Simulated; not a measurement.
Starting cell, FeCo (CsCl type):

```xyz
2
Lattice="2.8450 0.0000 0.0000 0.0000 2.8450 0.0000 0.0000 0.0000 2.8450" Properties=species:S:1:pos:R:3 pbc="T T T"
Fe     0.0000     0.0000     0.0000
Co     1.4225     1.4225     1.4225
```

In each cell atom 2 (Co, nearest neighbour Fe at 2.464 Å; its periodic images, 2.8 Å or more away, move with it) moves by s·(-0.577, -0.577, -0.577) (towards the nearest neighbour), the rest being held.

Calculation: PBE (plane waves to 420 eV, PAW, scalar-relativistic). k mesh 13×13×13 (Γ-centred), Fermi-Dirac smearing 0.05 eV. The energy includes the smearing's −TS. With partly filled bands, energies and forces of such displacements shift with the k mesh and the smearing. FeCo was relaxed with its symmetry unable to fall. Relaxed FeCo ends ferromagnetic. The PAW data are the program's earlier set. Other magnetic orders were not checked, so this need not be the ground state. ΔE is measured from the undisplaced structure. The last digit holds for this mesh only.

```json
[
 {"s (Å)": "-0.490", "ΔE (meV/cell)": "1035.1"},
 {"s (Å)": "-0.392", "ΔE (meV/cell)": "592.7"},
 {"s (Å)": "-0.294", "ΔE (meV/cell)": "304.5"},
 {"s (Å)": "-0.196", "ΔE (meV/cell)": "withheld"},
 {"s (Å)": "-0.098", "ΔE (meV/cell)": "30.5"},
 {"s (Å)": "0.000", "ΔE (meV/cell)": "0.0"},
 {"s (Å)": "0.098", "ΔE (meV/cell)": "30.5"},
 {"s (Å)": "0.196", "ΔE (meV/cell)": "withheld"},
 {"s (Å)": "0.294", "ΔE (meV/cell)": "304.5"},
 {"s (Å)": "0.392", "ΔE (meV/cell)": "592.7"},
 {"s (Å)": "0.490", "ΔE (meV/cell)": "1035.1"}
]
```

**Question.** Fit an even polynomial form (powers 2, 4, 6) to the given rows and predict ΔE at s = 0.196.

**Answer.** Least squares on the 9 given rows: ΔE = (3120)·s² + (4507)·s⁴ + (1899)·s⁶, in meV/cell with s in Å; root-mean-square residual 0.09 meV/cell. At 0.196 the fit gives 126.6 meV/cell; the calculation gives 127.4 meV/cell, so the interpolation is off by -0.8 (-0.6 %). The quadratic term alone would give 119.9 meV/cell.

(A displaced cell: forces are minus the slopes of the energy, force constants its curvatures, and phonons follow from these.)
